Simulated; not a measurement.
# From formation energies to a reaction energy: Sn2PW3

Computed with an electronic-structure code, DFT PBE, scalar-relativistic, plane waves, PAW. All cells share a 420 eV cutoff and Γ-centred k meshes spaced at most about 0.3 Å⁻¹ (about 0.25 or finer for metals, 2π included). No spin polarisation.

Formation energies are uncorrected and refer to the elements' standard structures at the same level. The references include grey tin and black phosphorus.

Temperature and zero-point effects are left out. These runs have no spin–orbit coupling, which can matter for W. The reference form of P is held partly by dispersion forces, which this level lacks.

A trial structure of Sn2PW3 (reached from: random cell; relaxed: space group P6/mmm (No. 191), a = 5.365 Å, c = 4.907 Å) has a formation energy of 0.416 eV/atom. At its composition the lowest mixture among the elements and 6 reference phases computed alike (others may be missing) consists of these:

```
     phase   source  ΔE_f (eV/atom)
Sn (solid)  element           0.000
 W (solid)  element           0.000
 PW (Pnma)      COD          -0.390
```

Q: Write the balanced decomposition and find its energy per atom, per formula unit and per mole of formula units.

A: Balancing Sn, P and W gives Sn2PW3 → 2 Sn + 2 W + PW. The left side holds 6 atoms, and the products take 2/6 (Sn), 2/6 (W) and 2/6 (PW) of them. The mixture therefore lies at 2/6 × (0.000) + 2/6 × (0.000) + 2/6 × (-0.390) = -0.130 eV/atom. The reaction energy is -0.130 − (0.416) = -0.546 eV/atom. Times 6 atoms that is -3.276 eV per Sn2PW3, and times 96.485 it is -316 kJ per mole of Sn2PW3. Decomposition is downhill, so the trial structure is unstable against this mixture.
